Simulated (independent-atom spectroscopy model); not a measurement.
**BaRhO₃: calculated X-ray and electron spectroscopy data**

Density 6.875 g/cm³ (from a DFT-relaxed cell); formula mass 288 g/mol; mass fractions Ba 47.6 %, Rh 35.7 %, O 16.7 %.

**X-ray fluorescence.** Simulated primary fluorescence of a thick homogeneous sample (Sherman equation, xraylib cascade cross sections); no secondary enhancement or detector response. Only a fixed set of main lines is modelled (Kα, Kβ; from Sc Lℓ, Lη, Lα, Lβ1-4,6,15, Lγ1-3; from Gd Mα and Mβ, which are rough), and Siegbahn partners within 80 eV are merged at their weighted mean. Lines under 1 keV or 0.3 % are left out.

Conditions: 59.54 keV photons, incidence 30°, take-off 60° from the surface.

```
energy (keV)  assignment  relative intensity  depth (μm)
       4.465    Ba Lα1,2                0.57         2.6
       4.827      Ba Lβ1                0.36         3.1
      20.074      Rh Kα2                18.1          42
      20.216      Rh Kα1                34.7          42
      22.715    Rh Kβ1,3                11.3          51
      23.172      Rh Kβ2                 1.9          53
      31.817      Ba Kα2                53.2          51
      32.194      Ba Kα1               100.0          52
      36.353    Ba Kβ1,3                34.9          61
      37.257      Ba Kβ2                 7.7          63
```

The depth is the 1/e sampling depth of each line in this geometry.

**Photoelectron survey.** Simulated without chemical shifts from Dirac-Slater cross sections, dipole angular factors and TPP-2M paths; analyser transmission is flat. The TPP-2M gap parameter is set to 0, which shortens the paths if the solid is an insulator. Listed are full shells bound by more than 14 eV, with kinetic energy above 150 eV and area above 1 % of the strongest (a doublet is listed only if both partners pass the cuts on binding and kinetic energy, and then whole if its stronger partner passes 1 %); Auger lines and the 2s levels of N, O and F are left out, and shallow levels are bands in real solids.

Conditions: photon energy 1253.6 eV, 60° between source and analyser.

```
binding energy (eV)  assignment  relative intensity
               14.8    Ba 5p3/2                 2.9
               17.0    Ba 5p1/2                 1.4
               30.3       Ba 5s                 1.5
               47.3    Rh 4p3/2                 8.3
               50.5    Rh 4p1/2                 4.2
               81.4       Rh 4s                 3.9
               89.9    Ba 4d5/2                25.7
               92.6    Ba 4d3/2                17.7
              178.6    Ba 4p3/2                17.3
              192.0    Ba 4p1/2                 8.2
              253.5       Ba 4s                 6.9
              307.2    Rh 3d5/2                56.6
              311.9    Rh 3d3/2                38.8
              496.5    Rh 3p3/2                36.0
              521.3    Rh 3p1/2                17.4
              532.0        O 1s                49.9
              628.1       Rh 3s                11.7
              780.5    Ba 3d5/2               100.0
              795.7    Ba 3d3/2                67.0
```

**X-ray optical constants.** With n = 1 − δ + iβ, δ and β are computed by summing Henke factors over the formula unit; they are rough near edges. The attenuation length counts photoabsorption alone, and no critical angle is given where β exceeds 0.3 δ.

| hν (eV) | δ | β | attenuation length (μm) | critical angle (°) |
| --- | --- | --- | --- | --- |
| 277 | 6.441e-03 | 1.536e-03 | 0.232 | 6.50 |
| 370 | 3.251e-03 | 1.992e-03 | 0.134 | – |
| 392.4 | 3.082e-03 | 1.912e-03 | 0.132 | – |
| 929.7 | 1.010e-03 | 6.000e-04 | 0.177 | – |
| 1486.7 | 4.908e-04 | 1.537e-04 | 0.432 | – |
| 2670 | 1.550e-04 | 2.148e-05 | 1.72 | 1.01 |
| 4510.8 | 5.677e-05 | 7.144e-06 | 3.06 | 0.611 |
| 6930.3 | 2.527e-05 | 3.344e-06 | 4.26 | 0.407 |
| 25400 | 1.884e-06 | 6.783e-08 | 57.3 | 0.111 |

The total electron density is 1.80 per Å³.

**Electron mean free paths.** Calculated: TPP-2M for λ, Dirac partial waves of free atoms for elastic scattering, and the effective attenuation length L = λ(1 − 0.738 ω), ω being the single-scattering albedo. The TPP-2M gap parameter is set to 0, which shortens the paths if the solid is an insulator. Both formulas are extrapolated above 2 keV.

TPP-2M valence count per formula unit: 29; free-electron plasmon energy 24.0 eV.

```
energy (eV)  inelastic λ (nm)  elastic (nm)  transport (nm)  albedo  attenuation length (nm)
        200             0.621         0.368            1.17   0.347                    0.462
        226             0.662         0.392            1.28   0.341                    0.496
        700              1.37         0.710            3.50   0.282                     1.09
       1400              2.31          1.05            7.99   0.224                     1.92
       3000              4.22          1.67            22.1   0.160                     3.72
       8000              9.50          3.15            93.4   0.092                     8.85
       9020              10.5          3.42             112   0.086                     9.84
      10000              11.5          3.66             131   0.081                     10.8
```
